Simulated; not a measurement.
A run. Input:

Input:
```yaml
crystal:
  lattice:
    - [0.0, 3.0309009418, 3.0309009418]
    - [3.0309009418, 0.0, 3.0309009418]
    - [3.0309009418, 3.0309009418, 0.0]
  atoms:
    - { symbol: Al, position: [0.25, 0.25, 0.25] }
    - { symbol: Al, position: [0.75, 0.75, 0.75] }
    - { symbol: Au, position: [0.0, 0.0, 0.0] }
kpoints:
  mp_grid: { grid: [12, 12, 12] }
basis: { xc_grid: 2 }
hamiltonian:
  xc: pbe
  pseudopotentials: { paw: { folder: ./paw }, kind: paw }
scf:
  occupations: { method: gaussian, width: 0.1 }
relax:
  f_tol: 0.01
  max_steps: 60
  cell: { stress_tol: 0.015 }
output: { eigenvalues: true }
```

Output (shortened):

```
Pseudopotential: Al, paw, valence charge 3
Pseudopotential: Au, paw, valence charge 19
Functional definition: PBE
Crystal: 3 atoms, lattice volume = 55.686 Å³
Basis set: ecut = 420 eV, 1067 PW (Γ), exchange–correlation on 60×60×60 points (8 copies of the dense FFT grid, shifted against one another)
Bands: 17, of which v1, the nominal top of the filled ones, is band 13 counted from 1 (12 counted from 0)
Symmetry: 48 space group operations
Space group: Fm-3m (ITA 225), of the structure as read, at distance tolerance 3.8e-5 Å
k-points: 72 of 1728
SCF iter   1: F=—  HF=-14230.099057 eV  |F-HF|=—  |Δ(HF+E_count)|=         —  Δρ=1.25e-1  dr2=1.22e1  ethr=3.10e-3  ⟨swp⟩=5.2  Hψ=5843  notcnv=0
preconditioner: auto → Kerker (q_TF=auto, 2.387 Å⁻¹)
SCF iter   2: F=—  HF=-14227.565620 eV  |F-HF|=—  |Δ(HF+E_count)|=    2.53e0  Δρ=2.79e-2  dr2=2.75e-1  ethr=3.10e-3  ⟨swp⟩=3.0  Hψ=3183  notcnv=0  defer=32
SCF iter   3: F=—  HF=-14227.527135 eV  |F-HF|=—  |Δ(HF+E_count)|=   3.85e-2  Δρ=1.41e-2  dr2=5.82e-2  ethr=1.10e-3  ⟨swp⟩=1.6  Hψ=1859  notcnv=0  defer=31
SCF iter   4: F=—  HF=-14227.528416 eV  |F-HF|=—  |Δ(HF+E_count)|=   1.28e-3  Δρ=2.02e-3  dr2=2.43e-3  ethr=2.33e-4  ⟨swp⟩=2.0  Hψ=1727  notcnv=0  defer=31
SCF iter   5: F=—  HF=-14227.528397 eV  |F-HF|=—  |Δ(HF+E_count)|=   1.87e-5  Δρ=4.76e-4  dr2=1.28e-4  ethr=9.73e-6  ⟨swp⟩=2.2  Hψ=1748  notcnv=0  defer=31
SCF iter   6: F=—  HF=-14227.528432 eV  |F-HF|=—  |Δ(HF+E_count)|=   3.52e-5  Δρ=1.09e-4  dr2=1.28e-5  ethr=5.10e-7  ⟨swp⟩=2.2  Hψ=1825  notcnv=0  defer=31
SCF iter   7: F=—  HF=-14227.528456 eV  |F-HF|=—  |Δ(HF+E_count)|=   2.38e-5  Δρ=4.79e-5  dr2=2.38e-6  ethr=5.14e-8  ⟨swp⟩=2.0  Hψ=1726  notcnv=0  defer=31
SCF iter   8: F=-14227.528457 eV  HF=-14227.528457 eV  |F-HF|=4.46e-8  |Δ(HF+E_count)|=   7.33e-7  Δρ=9.72e-6  dr2=6.06e-8  ethr=4.00e-10  ⟨swp⟩=5.2  Hψ=6228  notcnv=0
SCF 1 converged in 8 iterations: F = -14227.528457 eV  dr2 = 6.06e-8
relax step   1: F+E_penalty+E_count = -14227.52845685 eV  Δ(F+E_penalty+E_count) = +0.000e0 eV  max|allowed force component| = 2.236e-17 eV/Å  Δτ_max = 0.0000 Å  P = -0.095 GPa  Ω = 55.686 Å³  (8 SCF iters, dr2 threshold 1.00e-7 eV, accepted)
Crystal: 3 atoms, lattice volume = 55.616 Å³
iter 1 solved again at ethr=7.26e-8 eV; its pass at ethr=3.10e-3 eV (dr2=1.82e-5 eV) is discarded
SCF iter   1: F=—  HF=-14227.528484 eV  |F-HF|=—  |Δ(HF+E_count)|=         —  Δρ=1.72e-4  dr2=2.63e-5  ethr=7.26e-8  ⟨swp⟩=2.1  Hψ=6819  notcnv=0
preconditioner: auto → Kerker (q_TF=auto, 2.388 Å⁻¹)
SCF iter   2: F=—  HF=-14227.528487 eV  |F-HF|=—  |Δ(HF+E_count)|=   2.43e-6  Δρ=6.12e-5  dr2=2.06e-6  ethr=7.26e-8  ⟨swp⟩=2.5  Hψ=1853  notcnv=0
SCF iter   3: F=—  HF=-14227.528486 eV  |F-HF|=—  |Δ(HF+E_count)|=   4.92e-7  Δρ=2.58e-5  dr2=2.57e-7  ethr=8.25e-9  ⟨swp⟩=2.0  Hψ=1794  notcnv=0
SCF iter   4: F=-14227.528486 eV  HF=-14227.528486 eV  |F-HF|=3.99e-9  |Δ(HF+E_count)|=   1.16e-8  Δρ=3.94e-6  dr2=1.14e-8  ethr=9.12e-11  ⟨swp⟩=2.9  Hψ=4981  notcnv=0
SCF 2 converged in 4 iterations: F = -14227.528486 eV  dr2 = 1.14e-8
relax step   2: F+E_penalty+E_count = -14227.52848603 eV  Δ(F+E_penalty+E_count) = -2.918e-5 eV  max|allowed force component| = 2.621e-17 eV/Å  Δτ_max = 0.0000 Å  P = +0.035 GPa  Ω = 55.616 Å³  energy of the carried Pulay correction = +1.604e-5 eV  (4 SCF …
Crystal: 3 atoms, lattice volume = 55.635 Å³
iter 1 solved again at ethr=4.84e-9 eV; its pass at ethr=3.10e-3 eV (dr2=1.21e-6 eV) is discarded
SCF iter   1: F=—  HF=-14227.528476 eV  |F-HF|=—  |Δ(HF+E_count)|=         —  Δρ=4.49e-5  dr2=1.80e-6  ethr=4.84e-9  ⟨swp⟩=2.1  Hψ=6835  notcnv=0
preconditioner: auto → Kerker (q_TF=auto, 2.388 Å⁻¹)
SCF iter   2: F=—  HF=-14227.528484 eV  |F-HF|=—  |Δ(HF+E_count)|=   8.27e-6  Δρ=1.57e-5  dr2=1.44e-7  ethr=4.84e-9  ⟨swp⟩=2.6  Hψ=1892  notcnv=0
SCF iter   3: F=—  HF=-14227.528484 eV  |F-HF|=—  |Δ(HF+E_count)|=   4.15e-8  Δρ=6.30e-6  dr2=1.47e-8  ethr=5.75e-10  ⟨swp⟩=2.0  Hψ=1793  notcnv=0
SCF iter   4: F=-14227.528484 eV  HF=-14227.528484 eV  |F-HF|=1.82e-11  |Δ(HF+E_count)|=   2.92e-9  Δρ=7.79e-7  dr2=2.28e-10  ethr=1.25e-11  ⟨swp⟩=4.1  Hψ=3891  notcnv=0
SCF 3 converged in 4 iterations: F = -14227.528484 eV  dr2 = 2.28e-10
relax step   3: F+E_penalty+E_count = -14227.52848376 eV  Δ(F+E_penalty+E_count) = +2.268e-6 eV  max|allowed force component| = 6.630e-17 eV/Å  Δτ_max = 0.0000 Å  P =  0.000 GPa  Ω = 55.635 Å³  energy of the carried Pulay correction = +1.171e-5 eV  (4 SCF …
Crystal: 3 atoms, lattice volume = 55.635 Å³
iter 1 solved again at ethr=2.01e-8 eV; its pass at ethr=3.10e-3 eV (dr2=5.02e-6 eV) is discarded
SCF iter   1: F=—  HF=-14227.528464 eV  |F-HF|=—  |Δ(HF+E_count)|=         —  Δρ=1.78e-6  dr2=5.25e-10  ethr=2.01e-8  ⟨swp⟩=3.8  Hψ=9562  notcnv=0
preconditioner: auto → Kerker (q_TF=auto, 2.388 Å⁻¹)
SCF iter   2: F=—  HF=-14227.528472 eV  |F-HF|=—  |Δ(HF+E_count)|=   8.07e-6  Δρ=9.49e-7  dr2=1.68e-10  ethr=2.10e-12  ⟨swp⟩=3.0  Hψ=2703  notcnv=0
SCF iter   3: F=—  HF=-14227.528472 eV  |F-HF|=—  |Δ(HF+E_count)|=  9.46e-11  Δρ=4.53e-7  dr2=5.17e-11  ethr=1.00e-12  ⟨swp⟩=1.0  Hψ=1224  notcnv=0
SCF iter   4: F=—  HF=-14227.528472 eV  |F-HF|=—  |Δ(HF+E_count)|=  2.55e-11  Δρ=2.04e-7  dr2=1.66e-11  ethr=1.00e-12  ⟨swp⟩=1.0  Hψ=1224  notcnv=0
SCF iter   5: F=-14227.528472 eV  HF=-14227.528472 eV  |F-HF|=7.28e-12  |Δ(HF+E_count)|=  9.09e-12  Δρ=5.34e-8  dr2=2.04e-12  ethr=1.00e-12  ⟨swp⟩=4.0  Hψ=5138  notcnv=0
SCF 4 converged in 5 iterations: F = -14227.528472 eV  dr2 = 2.04e-12
relax step   4: F+E_penalty+E_count = -14227.52847161 eV  Δ(F+E_penalty+E_count) = +1.216e-5 eV  max|allowed force component| = 4.626e-17 eV/Å  Δτ_max = 0.0000 Å  P =  0.000 GPa  Ω = 55.635 Å³  stress off target by 2.50e-4 GPa  SCF on the basis re-selected at …
basis re-selected at this cell: Δ(F+E_penalty+E_count) = +1.216e-5 eV, ΔP =  0.000 GPa vs the last step
the relaxation is at rest under the 48 symmetry operations that the run kept from its start: a minimum is not shown …
SCF converged after 5 iterations
Stability not checked: this state was not tested for a lower state beside it, because too few of the mixer's solves of this state at the end of the SCF gave a …
Free energy (F): -14227.528472 eV
Harris-Foulkes:  -14227.528472 eV  (|F-HF|=7.28e-12)
Internal energy: -14227.523782 eV  (E = F + TS)
E sigma→0 (E₀):  -14227.526127 eV
Entropy (-TS):   -0.004690 eV (-1.563 meV/atom)
Fermi energy:    10.810355 eV
--- Per-component energies (eV) ---
  E_band       = -383.291407
  E_kinetic    = 620.536992
  E_local      = -2996.681418  (includes V_loc(G=0)·N_el)
  E_nonlocal   = 112.517886
  E_hartree    = 1300.156898
  E_xc         = -291.939430
  E_vxc        = -321.652865  (∫ρ·V_xc dr)
  E_paw        = -10667.065279  (= ΣΔE_a)
  E_vpaw       = -398.327317  (= ΣTr[D̂ρ^β])
  E_aug_tail   = 0.001557  (compensation charges beyond the density's cutoff)
  E_ewald      = -2305.050988
  E_smearing   = -0.004690  (= −TS)
  E_closure    =  0.000000  (closes the sum)
  Σ components = -14227.528472   (vs F -14227.528472, Δ=0.00e0)
  [band-id]    e_kinetic+e_local+e_nonlocal+2·e_hartree+e_vxc+e_vpaw+e_augmentation_tail = -383.291370   (vs E_band -383.291407, Δ=3.75e-5)
--- Forces (eV/Å), atoms counted from 1 ---
  atom   1  Al     0.00000000     0.00000000     0.00000000
  atom   2  Al     0.00000000     0.00000000     0.00000000
  atom   3  Au     0.00000000     0.00000000     0.00000000
  max |Σ_I F_I| component: 1.62e-17 eV/Å
--- Stress (GPa, compression-positive) ---
       -0.000250       0.000000       0.000000
        0.000000      -0.000250       0.000000
        0.000000       0.000000      -0.000250
  P = ⅓ Tr σ = -0.0002 GPa (-0.002 kbar)
--- Band table (eV; the first three rows and the last of 72) ---
  k-point 0: bands = ["-96.3635", "-47.6612", "-47.6612", "-47.6612", "0.4653", "4.3723", "4.3723", "4.3723", "5.2984", "5.2984", "12.8355", "13.7390", "13.7390", "13.7390", "14.5862", "14.5862", "14.5862"]
  k-point 1: bands = ["-96.3635", "-47.6613", "-47.6612", "-47.6612", "0.5544", "4.3414", "4.3948", "4.3948", "5.2935", "5.2935", "12.1791", "13.0776", "13.3358", "13.3358", "15.0178", "15.0178", "15.5390"]
  k-point 2: bands = ["-96.3635", "-47.6614", "-47.6612", "-47.6612", "0.8172", "4.2631", "4.4535", "4.4535", "5.2865", "5.2865", "10.4659", "12.7225", "12.7225", "13.2056", "15.3567", "15.3567", "15.7485"]
  k-point 71: bands = ["-96.3635", "-47.6618", "-47.6618", "-47.6615", "3.9166", "3.9166", "4.6525", "4.7023", "5.1512", "5.7129", "6.8414", "6.8414", "8.6673", "14.8092", "14.8092", "15.9147", "16.0721"]
--- Relaxed structure (3 steps of the walk, 3 accepted, 1 SCFs on fresh bases) ---
  F+E_penalty+E_count = -14227.52847161 eV   max|allowed force component| = 4.626e-17 eV/Å   (the final SCF, on the basis selected at the relaxed cell)
  cell:  # Å, volume = 55.6351 Å³
    - [0.0, 3.0299796547879083, 3.0299796547879083]
    - [3.0299796547879083, 0.0, 3.0299796547879083]
    - [3.0299796547879083, 3.0299796547879083, 0.0]
  atoms:
    - { symbol: Al, position: [0.25, 0.25, 0.25] }
    - { symbol: Al, position: [0.7500000000000001, 0.7500000000000001, 0.7500000000000001] }
    - { symbol: Au, position: [0.0, 0.0, 0.0] }
```

Cost: roughly 6 core-seconds on shared cores.

Symmetry was held in the PBE relaxation. Spin–orbit coupling is left out wherever it is not named.

Potentials: the earlier of the program's two PAW sets.

The program is a plane-wave DFT code.
